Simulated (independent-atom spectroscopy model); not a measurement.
Simulated: angle-resolved photoelectron peak ratio of a uniform film on a substrate, with effective attenuation lengths from TPP-2M inelastic mean free paths (nominal band gaps) corrected for elastic scattering by the single-scattering albedo, Dirac-Hartree-Slater cross sections, magic-angle geometry in the dipole approximation. Angles are from the surface normal. Film Hf (11.82 g/cm³) on Si (2.33 g/cm³), photon energy 5414.7 eV, peaks Hf 3d5/2 (film) and Si 1s (substrate).

Attenuation lengths: 4.91 nm for the film peak in the film, 4.70 nm for the substrate peak in the film and 6.42 nm in the substrate.

Q: The model is R = R∞·[1 − exp(−d/(L_f cos θ))]/exp(−d/(L_s cos θ)), with L_f and L_s the lengths of the film and substrate peaks in the film, and R∞ = 1.964 the ratio of the two bulk signals. How thick is the film?

```tsv
emission angle (°)	film/substrate ratio
0	12.4
10	12.8
20	14.4
30	17.6
40	24.6
45	31.1
50	41.9
55	62.0
```

A: d = 9.4 nm. At normal emission 1 − exp(−d/L_f) = 0.853 and exp(−d/L_s) = 0.135, which gives R ≈ 12.4.
